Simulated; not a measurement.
Input file for the program:

Input:
```yaml
crystal:
  lattice:
    - [3.0786995416, 0.0, 0.0]
    - [-1.5393497708, 2.6662320136, 0.0]
    - [0.0, 0.0, 36.0]
  periodic: [true, true, false]
  atoms:
    - { symbol: F, position: [0.3333333333, 0.6666666667, 0.4308727528] }
    - { symbol: Ta, position: [0.6666666667, 0.3333333333, 0.4697804176] }
    - { symbol: C, position: [0.0, 0.0, 0.5] }
    - { symbol: Ta, position: [0.3333333333, 0.6666666667, 0.5302195824] }
    - { symbol: F, position: [0.6666666667, 0.3333333333, 0.5691272472] }
kpoints:
  mp_grid: { grid: [24, 24, 1] }
basis: { xc_grid: 2 }
hamiltonian:
  xc: pbe
  pseudopotentials: { kind: paw }
scf:
  occupations: { method: gaussian, width: 0.05 }
relax:
  f_tol: 0.005
  max_steps: 150
output:
  eigenvalues: true
  stress: true
  write_potential: true
  volumetric_format: []
```

Output (shortened):

```
WARN output.stress: scf.convergence.dr2_threshold = 2.5e-8 eV (the default of a walk held to its f_tol) is looser than the 5e-10 eV advised for a printed …
Pseudopotential: F, paw, valence charge 7
Pseudopotential: Ta, paw, valence charge 13
Pseudopotential: C, paw, valence charge 4
Functional definition: PBE
Crystal: 5 atoms, lattice volume = 295.507 Å³
Basis set: ecut = 420 eV, 5749 PW (Γ), exchange–correlation on 48×48×486 points (8 copies of the dense FFT grid, shifted against one another)
Bands: 27, of which v1, the nominal top of the filled ones, is band 22 counted from 1 (21 counted from 0)
Symmetry: 12 space group operations
Space group: P-3m1 (ITA 164), of the structure as read, at distance tolerance 6.7e-5 Å
k-points: 61 of 576
SCF iter   1: F=—  HF=-21734.123765 eV  |F-HF|=—  |Δ(HF+E_count)|=         —  Δρ=3.49e-3  dr2=9.49e-2  ethr=1.77e-3  ⟨swp⟩=12.7  Hψ=13155  notcnv=0
preconditioner: auto → LDOS
SCF iter   2: F=—  HF=-21734.106340 eV  |F-HF|=—  |Δ(HF+E_count)|=   1.74e-2  Δρ=1.72e-3  dr2=1.85e-2  ethr=2.16e-4  ⟨swp⟩=5.2  Hψ=5072  notcnv=0  defer=45
SCF iter   3: F=—  HF=-21734.102052 eV  |F-HF|=—  |Δ(HF+E_count)|=   4.29e-3  Δρ=5.74e-4  dr2=1.24e-3  ethr=4.21e-5  ⟨swp⟩=3.5  Hψ=4110  notcnv=0  defer=45
SCF iter   4: F=—  HF=-21734.101842 eV  |F-HF|=—  |Δ(HF+E_count)|=   2.10e-4  Δρ=1.98e-4  dr2=7.03e-5  ethr=2.81e-6  ⟨swp⟩=3.1  Hψ=3632  notcnv=0  defer=45
SCF iter   5: F=—  HF=-21734.102011 eV  |F-HF|=—  |Δ(HF+E_count)|=   1.68e-4  Δρ=3.25e-5  dr2=1.91e-6  ethr=1.60e-7  ⟨swp⟩=3.3  Hψ=3610  notcnv=0  defer=45
iter 6 did not close the SCF: its close was put off until two iterations running show no level that it waits for move by more than its bar …
SCF iter   6: F=-21734.102016 eV  HF=-21734.102016 eV  |F-HF|=4.33e-7  |Δ(HF+E_count)|=   4.97e-6  Δρ=8.14e-6  dr2=1.41e-7  ethr=1.42e-9  ⟨swp⟩=29.2  Hψ=23766  notcnv=0
iter 7 did not close the SCF: its close was put off until two iterations running show no level that it waits for move by more than its bar …
SCF iter   7: F=-21734.102016 eV  HF=-21734.102016 eV  |F-HF|=8.15e-8  |Δ(HF+E_count)|=   3.77e-7  Δρ=2.08e-6  dr2=9.85e-9  ethr=3.20e-10  ⟨swp⟩=14.1  Hψ=18167  notcnv=0
SCF iter   8: F=-21734.102016 eV  HF=-21734.102016 eV  |F-HF|=3.95e-9  |Δ(HF+E_count)|=   7.99e-8  Δρ=4.37e-7  dr2=5.08e-10  ethr=2.24e-11  ⟨swp⟩=12.8  Hψ=16376  notcnv=0
SCF 1 converged in 8 iterations: F = -21734.102016 eV  dr2 = 5.08e-10
relax step   1: F+E_penalty+E_count = -21734.10201621 eV  Δ(F+E_penalty+E_count) = +0.000e0 eV  max|allowed force component| = 1.095e0 eV/Å  Δτ_max = 0.0000 Å  (8 SCF iters, dr2 threshold 6.25e-7 eV, accepted)
Crystal: 5 atoms, lattice volume = 295.507 Å³
iter 1 solved again at ethr=7.07e-4 eV; its pass at ethr=3.10e-3 eV (dr2=3.11e-1 eV) is discarded
SCF iter   1: F=—  HF=-21734.265452 eV  |F-HF|=—  |Δ(HF+E_count)|=         —  Δρ=9.43e-3  dr2=3.12e-1  ethr=7.07e-4  ⟨swp⟩=2.1  Hψ=8519  notcnv=0  defer=46
preconditioner: auto → LDOS
SCF iter   2: F=—  HF=-21734.248404 eV  |F-HF|=—  |Δ(HF+E_count)|=   1.70e-2  Δρ=6.43e-3  dr2=2.07e-1  ethr=7.07e-4  ⟨swp⟩=5.4  Hψ=4829  notcnv=0  defer=47
SCF iter   3: F=—  HF=-21734.197454 eV  |F-HF|=—  |Δ(HF+E_count)|=   5.10e-2  Δρ=1.10e-3  dr2=3.90e-3  ethr=4.70e-4  ⟨swp⟩=4.4  Hψ=4116  notcnv=0  defer=48
SCF iter   4: F=—  HF=-21734.197883 eV  |F-HF|=—  |Δ(HF+E_count)|=   4.29e-4  Δρ=3.14e-4  dr2=2.45e-4  ethr=8.87e-6  ⟨swp⟩=3.5  Hψ=3776  notcnv=0  defer=47
SCF iter   5: F=-21734.197920 eV  HF=-21734.197905 eV  |F-HF|=1.41e-5  |Δ(HF+E_count)|=   2.25e-5  Δρ=7.94e-5  dr2=1.19e-5  ethr=1.70e-7  ⟨swp⟩=31.6  Hψ=28628  notcnv=0
SCF 2 converged in 5 iterations: F = -21734.197920 eV  dr2 = 1.19e-5
  Residual-converged pass: ⟨swp⟩=1.0  Hψ=1893  notcnv=0  max |occ|·‖R‖ = 7.1e-9 eV (tolerance 1.0e-8 eV)  dr2=1.19e-5  dr2_onsite=2.31e-7  max |Δocc| = 1.2e-10
relax step   2: F+E_penalty+E_count = -21734.19791959 eV  Δ(F+E_penalty+E_count) = -9.590e-2 eV  max|allowed force component| = 9.428e-1 eV/Å  Δτ_max = 0.1532 Å  (5 SCF iters, dr2 threshold 7.49e-5 eV, accepted)
Crystal: 5 atoms, lattice volume = 295.507 Å³
SCF iter   1: F=—  HF=-21734.233935 eV  |F-HF|=—  |Δ(HF+E_count)|=         —  Δρ=2.89e-3  dr2=2.42e-2  ethr=5.01e-4  ⟨swp⟩=5.1  Hψ=4587  notcnv=0  defer=48
preconditioner: auto → LDOS
SCF iter   2: F=—  HF=-21734.231968 eV  |F-HF|=—  |Δ(HF+E_count)|=   1.97e-3  Δρ=1.80e-3  dr2=1.57e-2  ethr=5.50e-5  ⟨swp⟩=4.9  Hψ=5464  notcnv=0  defer=50
SCF iter   3: F=—  HF=-21734.228379 eV  |F-HF|=—  |Δ(HF+E_count)|=   3.59e-3  Δρ=3.94e-4  dr2=4.18e-4  ethr=3.56e-5  ⟨swp⟩=3.0  Hψ=3415  notcnv=0  defer=50
SCF iter   4: F=—  HF=-21734.228331 eV  |F-HF|=—  |Δ(HF+E_count)|=   4.80e-5  Δρ=1.03e-4  dr2=2.41e-5  ethr=1.26e-7  ⟨swp⟩=29.8  Hψ=29307  notcnv=0
SCF iter   5: F=-21734.228336 eV  HF=-21734.228334 eV  |F-HF|=2.26e-6  |Δ(HF+E_count)|=   2.45e-6  Δρ=2.22e-5  dr2=6.46e-7  ethr=5.49e-8  ⟨swp⟩=22.1  Hψ=24162  notcnv=0
SCF 3 converged in 5 iterations: F = -21734.228336 eV  dr2 = 6.46e-7
relax step   3: F+E_penalty+E_count = -21734.22833596 eV  Δ(F+E_penalty+E_count) = -3.042e-2 eV  max|allowed force component| = 1.175e-1 eV/Å  Δτ_max = 0.0330 Å  (5 SCF iters, dr2 threshold 5.56e-5 eV, accepted)
Crystal: 5 atoms, lattice volume = 295.507 Å³
SCF iter   1: F=—  HF=-21734.228739 eV  |F-HF|=—  |Δ(HF+E_count)|=         —  Δρ=3.39e-4  dr2=6.76e-4  ethr=1.42e-5  ⟨swp⟩=2.0  Hψ=3465  notcnv=0  defer=14
preconditioner: auto → LDOS
SCF iter   2: F=—  HF=-21734.228858 eV  |F-HF|=—  |Δ(HF+E_count)|=   1.19e-4  Δρ=2.56e-4  dr2=2.19e-4  ethr=1.54e-6  ⟨swp⟩=4.1  Hψ=4211  notcnv=0  defer=22
SCF iter   3: F=—  HF=-21734.228798 eV  |F-HF|=—  |Δ(HF+E_count)|=   6.00e-5  Δρ=6.14e-5  dr2=7.54e-6  ethr=4.97e-7  ⟨swp⟩=3.4  Hψ=3388  notcnv=0  defer=22
iter 4 did not close the SCF: its close was put off until two iterations running show no level that it waits for move by more than its bar …
SCF iter   4: F=-21734.228805 eV  HF=-21734.228803 eV  |F-HF|=1.51e-6  |Δ(HF+E_count)|=   5.18e-6  Δρ=1.23e-5  dr2=2.82e-7  ethr=1.96e-9  ⟨swp⟩=28.2  Hψ=25731  notcnv=0
iter 5 did not close the SCF: its close was put off until two iterations running show no level that it waits for move by more than its bar …
SCF iter   5: F=-21734.228805 eV  HF=-21734.228804 eV  |F-HF|=3.33e-7  |Δ(HF+E_count)|=   1.31e-6  Δρ=2.72e-6  dr2=1.41e-8  ethr=6.41e-10  ⟨swp⟩=14.4  Hψ=18519  notcnv=0
SCF iter   6: F=-21734.228805 eV  HF=-21734.228805 eV  |F-HF|=2.77e-8  |Δ(HF+E_count)|=   3.09e-7  Δρ=7.86e-7  dr2=1.82e-9  ethr=3.20e-11  ⟨swp⟩=13.7  Hψ=17473  notcnv=0
SCF 4 converged in 6 iterations: F = -21734.228805 eV  dr2 = 1.82e-9
relax step   4: F+E_penalty+E_count = -21734.22880480 eV  Δ(F+E_penalty+E_count) = -4.688e-4 eV  max|allowed force component| = 2.142e-2 eV/Å  Δτ_max = 0.0075 Å  (6 SCF iters, dr2 threshold 8.62e-7 eV, accepted)
Crystal: 5 atoms, lattice volume = 295.507 Å³
SCF iter   1: F=—  HF=-21734.228526 eV  |F-HF|=—  |Δ(HF+E_count)|=         —  Δρ=9.19e-5  dr2=4.45e-5  ethr=1.14e-6  ⟨swp⟩=2.0  Hψ=3258  notcnv=0
preconditioner: auto → LDOS
SCF iter   2: F=—  HF=-21734.228625 eV  |F-HF|=—  |Δ(HF+E_count)|=   9.94e-5  Δρ=6.96e-5  dr2=1.89e-5  ethr=1.01e-7  ⟨swp⟩=4.1  Hψ=4430  notcnv=0
SCF iter   3: F=—  HF=-21734.228844 eV  |F-HF|=—  |Δ(HF+E_count)|=   2.19e-4  Δρ=1.52e-5  dr2=5.46e-7  ethr=4.29e-8  ⟨swp⟩=3.4  Hψ=3383  notcnv=0
SCF iter   4: F=-21734.228845 eV  HF=-21734.228845 eV  |F-HF|=2.48e-7  |Δ(HF+E_count)|=   7.96e-7  Δρ=3.09e-6  dr2=2.13e-8  ethr=6.52e-11  ⟨swp⟩=20.3  Hψ=22348  notcnv=0
SCF 5 converged in 4 iterations: F = -21734.228845 eV  dr2 = 2.13e-8
relax step   5: F+E_penalty+E_count = -21734.22884539 eV  Δ(F+E_penalty+E_count) = -4.059e-5 eV  max|allowed force component| = 5.774e-4 eV/Å  Δτ_max = 0.0020 Å  (4 SCF iters, accepted)
WARN: The output density's exchange-correlation potential varies sharply where the density is thin …
the relaxation is at rest under the 12 symmetry operations that the run kept from its start: a minimum is not shown …
SCF converged after 4 iterations
Stability not checked: this state was not tested for a lower state beside it, because too few of the mixer's solves of this state at the end of the SCF gave a …
Free energy (F): -21734.228845 eV
Harris-Foulkes:  -21734.228845 eV  (|F-HF|=2.48e-7)
Internal energy: -21734.227555 eV  (E = F + TS)
E sigma→0 (E₀):  -21734.228200 eV
Entropy (-TS):   -0.001290 eV (-0.258 meV/atom)
Fermi energy:    -3.901795 eV
--- Per-component energies (eV) ---
  E_band       = -1153.224175
  E_kinetic    = 1243.890962
  E_local      = -150872.844343  (includes V_loc(G=0)·N_el)
  E_nonlocal   = 204.748903
  E_hartree    = 74656.829254
  E_xc         = -647.745312
  E_vxc        = -676.437813  (∫ρ·V_xc dr)
  E_paw        = -17294.583135  (= ΣΔE_a)
  E_vpaw       = -366.260316  (= ΣTr[D̂ρ^β])
  E_aug_tail   = 0.004391  (compensation charges beyond the density's cutoff)
  E_ewald      = 70975.471724
  E_smearing   = -0.001290  (= −TS)
  E_closure    = 0.000000  (closes the sum)
  Σ components = -21734.228845   (vs F -21734.228845, Δ=0.00e0)
  [band-id]    e_kinetic+e_local+e_nonlocal+2·e_hartree+e_vxc+e_vpaw+e_augmentation_tail = -1153.239708   (vs E_band -1153.224175, Δ=-1.55e-2)
--- Forces (eV/Å), atoms counted from 1 ---
  atom   1  F      0.00000000     0.00000000    -0.00013489
  atom   2  Ta     0.00000000     0.00000000     0.00057744
  atom   3  C      0.00000000     0.00000000     0.00000000
  atom   4  Ta     0.00000000     0.00000000    -0.00057744
  atom   5  F      0.00000000     0.00000000     0.00013489
  max |Σ_I F_I| component: 3.47e-17 eV/Å
--- 2D stress c σ (N/m, compression-positive) ---
       10.364405       0.000000       0.000000
        0.000000      10.364405       0.000000
        0.000000       0.000000       0.000000
  P = ½ c Tr σ = 10.3644 N/m
--- Band table (eV; the first three rows and the last of 61) ---
  k-point 0: bands = ["-73.2681", "-73.1968", "-40.4098", "-39.6865", "-39.5722", "-39.5722", "-39.4705", "-39.4705", "-30.1288", "-30.0897", "-18.1237", "-13.5922", "-11.6690", "-11.5885", "-11.5885", "-11.2514", "-11.2514", "-10.2253", "-9.1653", "-9.1653", …
  k-point 1: bands = ["-73.2671", "-73.1963", "-40.4058", "-39.6952", "-39.5768", "-39.5767", "-39.4819", "-39.4715", "-30.1246", "-30.0869", "-18.0994", "-13.5502", "-11.8109", "-11.5814", "-11.4642", "-11.2951", "-11.2544", "-10.2100", "-9.2336", "-9.1738", …
  k-point 2: bands = ["-73.2641", "-73.1950", "-40.3940", "-39.7235", "-39.5894", "-39.5876", "-39.5144", "-39.4748", "-30.1125", "-30.0789", "-18.0286", "-13.4284", "-11.9821", "-11.5622", "-11.4171", "-11.3449", "-11.2638", "-10.1746", "-9.4173", "-9.1961", …
  k-point 60: bands = ["-73.1840", "-73.1840", "-40.1860", "-40.1860", "-40.1698", "-39.8644", "-39.7031", "-39.7031", "-29.9157", "-29.9157", "-16.6894", "-12.3290", "-12.3126", "-12.2527", "-12.2527", "-11.7924", "-11.7924", "-10.4955", "-10.4955", …
--- Relaxed structure (5 steps of the walk, 5 accepted, 0 SCFs on fresh bases) ---
  F+E_penalty+E_count = -21734.22884539 eV   max|allowed force component| = 5.774e-4 eV/Å
  cell:  # Å, volume = 295.5070 Å³
    - [3.078699541573958, 0.0, 0.0]
    - [-1.539349770786979, 2.6662320136225532, 0.0]
    - [0.0, 0.0, 36.0]
  atoms:
    - { symbol: F, position: [0.3333333333333333, 0.6666666666666666, 0.42768330382011044] }
    - { symbol: Ta, position: [0.6666666666666666, 0.3333333333333333, 0.468311826404138] }
    - { symbol: C, position: [0.0, 0.0, 0.5] }
    - { symbol: Ta, position: [0.3333333333333333, 0.6666666666666666, 0.531688173595862] }
    - { symbol: F, position: [0.6666666666666666, 0.3333333333333333, 0.5723166961798893] }
```

Cost: roughly 2.7 core-minutes on shared cores.

This run is a variant of the relaxed cell: strain -4 % along x, -4 % along y, atoms relaxed.

The layer was typed in or built on a layer type; whether it exists free-standing was not checked. The strained cell keeps its size and symmetry.

Potentials: the later of the program's two PAW sets.

The program is a plane-wave DFT code.
